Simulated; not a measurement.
The cell whose phonons are given is a generated cell of ZnSnP2: the first start was made by placing the elements on the sites of a structure type, and the end was not matched to a known phase here, so it may be hypothetical.

Phonons of a relaxed structure of ZnSnP₂ by density-functional perturbation theory (low response-accuracy setting, no LO–TO term) at Γ and zone-boundary points with q components 0 or ½ of the primitive reciprocal vectors. Calculation: PBEsol (plane waves to 420 eV, PAW, scalar-relativistic). Γ-centred k-mesh 8×10×8, Fermi–Dirac smearing 0.05 eV. The values are rounded to 5 cm⁻¹; in metals and narrow-gap cells they move by 10 % and more with mesh and smearing.

```
ZnSnP2
1.0
    4.93455     0.00000     0.00000
    0.00000     3.49219     0.00000
   -2.30756     0.00000     4.80051
P Zn Sn
2 1 1
Direct
  0.74152   0.50000   0.12455
  0.25848   0.50000   0.87545
  0.00000   0.00000   0.00000
  0.50000   0.50000   0.50000
```

Space group P2/m (No. 10).

**Question.** Are there soft modes? Where, and how strong?

**Answer.** It is dynamically unstable: imaginary modes at Γ (20i cm⁻¹).

**Question.** Give the phonon wavenumbers.

**Answer.** 
| q | wavenumbers (cm⁻¹; i marks imaginary) |
|---|---|
| Γ | 20i, 0 (×3), 50, 90, 115, 220, 240, 245, 255, 415 |
| Y (½, 0, 0) | 10, 50, 65 (×2), 85, 115, 120, 160, 235, 250, 280, 420 |
| Z (0, ½, 0) | 40, 45, 50, 70, 85, 105, 135, 200, 220, 250, 300, 425 |
| C (½, ½, 0) | 35, 40, 50, 55, 70, 85, 135, 185, 270, 275, 290, 385 |

**Question.** The atoms are displaced along the most unstable mode at Γ (largest move 0.15 Å) and cell and atoms are relaxed. What results?

**Answer.** The pattern moves P by 0.98, Zn by 0.89, Sn by 1.00 (largest amplitude of each element, relative to the largest of all) and lowers the symmetry to P2 (No. 3) in a cell of 4 atoms. On relaxation it does not go back: it reaches P2/m (No. 10), 0.09 eV/atom below the parent; volume -7.9 %.

Space group P2/m (No. 10); a = 4.568 Å, b = 3.711 Å, c = 4.688 Å, α = γ = 90.00°, β = 106.60°

```
atom  site  symmetry       x       y       z
----  ----  --------  ------  ------  ------
P       2n         m  0.7213  0.5000  0.1710
Zn      1a       2/m  0.0000  0.0000  0.0000
Sn      1g       2/m  0.5000  0.0000  0.5000
```

No spin polarisation in the result.
